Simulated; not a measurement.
Q: C in space group R-3m (No. 166; C on 6c, C on 6c, C on 6c) is relaxed with plane-wave PAW r²SCAN. What lattice parameters of the conventional cell result?

A: a = 2.508 Å, c = 18.674 Å.

Q: Give the free coordinates with the occupied sites.

A: In one choice of origin and axes:

```json
[
 {"atom": "C", "site": "6c", "symmetry": "3m", "x": "0.0000", "y": "0.0000", "z": "0.2644"},
 {"atom": "C", "site": "6c", "symmetry": "3m", "x": "0.0000", "y": "0.0000", "z": "0.1806"},
 {"atom": "C", "site": "6c", "symmetry": "3m", "x": "0.0000", "y": "0.0000", "z": "0.0412"}
]
```

Q: Is it a metal or does it have a gap at this level?

A: A gap of 4.71 eV, indirect.

The start of the workflow was typed in or built on a structure type; the Crystallography Open Database files this formula in space group No. 166, but the cells were not matched. It is not the phase usual at ambient conditions (space group No. 194, 227). Symmetry was held in the r²SCAN relaxation; its stability against distortions is not shown here.

Potentials: the earlier of the program's two PAW sets.
